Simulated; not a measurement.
Na$_{2}$S (anti-fluorite, Fm-3m), a = 6.5012 Å, b = 6.5012 Å, c = 6.5012 Å, α = 90.00°, β = 90.00°, γ = 90.00°; the cell used has 3 atoms.

Relaxed with PBEsol. Independent-particle spectrum: no excitons, no local fields, no scissors shift; 0.1 eV broadening; ε₁ of the summed bands alone.

Problem. Tabulate the dielectric function from DFT-PBEsol with PAW potentials.

Solution. 

| E (eV) | ε₁ xx | ε₂ xx |
|---|---|---|
| 0.0 | 3.90 | 0.00 |
| 0.4 | 3.91 | 0.00 |
| 0.8 | 3.97 | 0.00 |
| 1.2 | 4.06 | 0.00 |
| 1.6 | 4.22 | 0.00 |
| 2.0 | 4.48 | 0.00 |
| 2.4 | 5.15 | 0.12 |
| 2.8 | 5.21 | 0.95 |
| 3.2 | 5.18 | 1.27 |
| 3.6 | 5.35 | 1.52 |
| 4.0 | 5.95 | 1.84 |
| 4.4 | 6.72 | 4.52 |
| 4.8 | 4.28 | 5.45 |
| 5.2 | 2.36 | 5.06 |
| 5.6 | 1.74 | 3.01 |
| 6.0 | 2.55 | 3.44 |
| 6.4 | 3.39 | 3.35 |
| 6.8 | 1.83 | 6.29 |
| 7.2 | 2.69 | 4.32 |
| 7.6 | -0.13 | 6.58 |
| 8.0 | -2.71 | 4.87 |
| 8.4 | -2.28 | 2.87 |
| 8.8 | -1.60 | 1.94 |
| 9.2 | -1.24 | 1.57 |
| 9.6 | -0.97 | 1.01 |
| 10.0 | -0.64 | 0.99 |
| 10.4 | -0.42 | 0.80 |
| 10.8 | -0.16 | 0.68 |
| 11.2 | -0.02 | 0.72 |
| 11.6 | 0.06 | 0.73 |
| 12.0 | 0.15 | 0.69 |

Problem. From ε at 4.4 eV (xx: 6.72 + 4.52i), find n, k, the normal reflectivity and the absorption coefficient.

Solution. n = 2.72, k = 0.830, R = 25 %, α = 2kE/ħc = 370000 cm⁻¹.

With all bands, ε∞ without local fields is 3.95. DFPT, with local fields, gives 3.55.

Symmetry was held in the PBEsol relaxation; of distortions, only those at the zone centre were tested.

Potentials: the later of the program's two PAW sets.
